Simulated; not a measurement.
ZrIr₃ (Cu3Au type, Pm-3m) is relaxed with plane-wave PAW r²SCAN. What lattice parameters of the conventional cell result?

a = 3.955 Å.

The first step of the workflow began from a Materials Project structure, measured or hypothetical; the Crystallography Open Database files this formula in space group No. 221, but the cells were not matched. Whether it is the stable phase at ambient conditions was not checked. The cell was relaxed with r²SCAN under the symmetry of its start; whether a distortion lowers the energy is not shown. The run is not spin-polarised. Spin–orbit coupling is left out wherever it is not named.

Potentials: the later of the program's two PAW sets.
